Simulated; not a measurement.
# CaOsC₂: competing structures

All numbers below come from an electronic-structure code, DFT PBE, scalar-relativistic, plane waves, PAW. All cells share a 420 eV cutoff and Γ-centred k meshes spaced at most about 0.3 Å⁻¹ (about 0.25 or finer for metals, 2π included). No spin polarisation.

The zero of energy is the elements' standard structures at the same level; no fitted shifts are applied.

All energies are static (0 K, no zero-point motion). Larger cells and other orderings weren't all tried, so the list isn't exhaustive. Spin–orbit coupling, which can matter for Os, is left out. The reference form of C is held partly by dispersion forces, which this level lacks.

Invented guesses were relaxed alike, and ends that match in structure were merged. ΔE counts from the first row. Coordination counts C atoms around Ca and Os (those within 1.25 times the shortest such distance or 1.15 times the sum of covalent radii, 1.27 where that leaves under three; a plus sign parts nearer from farther groups). The ends were matched against large subsets of the Crystallography Open Database and the Materials Project, so a missing match doesn't prove that a structure is unreported.

| # | reached from | type and space group | atoms | Å³/atom | coordination | ΔE (meV/atom) | gap on mesh (eV) | in databases |
| --- | --- | --- | --- | --- | --- | --- | --- | --- |
| 1 | a relaxed cell, shaken at random and relaxed again | P6_3mc (No. 186) | 8 | 14.6 | Ca 3+3, Os 1+3 | 0 | 0.00 | no match |
| 2 | close-packed anion layers stacked ABAC | P6_3mc (No. 186) | 8 | 15.7 | Ca 4, Os 1+3 | 140 | 0.00 | no match |
| 3 | close-packed metal layers stacked AB | P-6m2 (No. 187) | 4 | 15.7 | Ca 2, Os 6 | 251 | 0.00 | no match |

The lowest: Space group P6_3mc (No. 186), hexagonal, a = 3.385 Å, c = 11.754 Å. Around Ca lie 3 C at 2.47 Å, 3 C at 2.77 Å and 3 Os at 3.23 Å; around Os lie 1 C at 1.79 Å, 3 C at 2.05 Å and 3 Ca at 3.23 Å; around C on its first site lie 1 Os at 1.79 Å and 3 Ca at 2.47 Å; C on its second site is surrounded by 3 Os at 2.05 Å and 3 Ca at 2.77 Å. Its energy over the elements is +0.56 eV/atom. It can't be a ground state, since the elements alone are lower. An observed structure of this formula, if there is one, may be missing.

```yaml
crystal:
  lattice:
    - [3.38520, 0.00000, 0.00000]
    - [-1.69260, 2.93167, 0.00000]
    - [0.00000, 0.00000, 11.75415]
  atoms:
    - { symbol: Ca, position: [0.00000, 0.00000, 0.37715] }
    - { symbol: Ca, position: [0.00000, 0.00000, 0.87715] }
    - { symbol: Os, position: [0.33333, 0.66667, 0.15831] }
    - { symbol: Os, position: [0.66667, 0.33333, 0.65831] }
    - { symbol: C, position: [0.33333, 0.66667, 0.00622] }
    - { symbol: C, position: [0.66667, 0.33333, 0.21038] }
    - { symbol: C, position: [0.66667, 0.33333, 0.50622] }
    - { symbol: C, position: [0.33333, 0.66667, 0.71038] }
```

The second: Space group P6_3mc (No. 186), hexagonal, a = 3.415 Å, c = 12.404 Å. Ca is surrounded by 4 C at 2.41–2.54 Å; Os has 1 C at 1.80 Å and 3 C at 2.03 Å; C on its first site has 1 Os at 1.80 Å and 3 Ca at 2.41 Å; C on its second site has 3 Os at 2.03 Å and 1 Ca at 2.54 Å. Counting C atoms around Ca and Os, the first has Ca 3+3, Os 1+3 and the second has Ca 4, Os 1+3. Shaken at random and relaxed again, row 2 falls into row 1, 140 meV/atom lower, so it is a saddle point or a shallow minimum. Cells without such a test can be saddle points. Some candidate types were left out of the draw beforehand, so a known form may be missing.
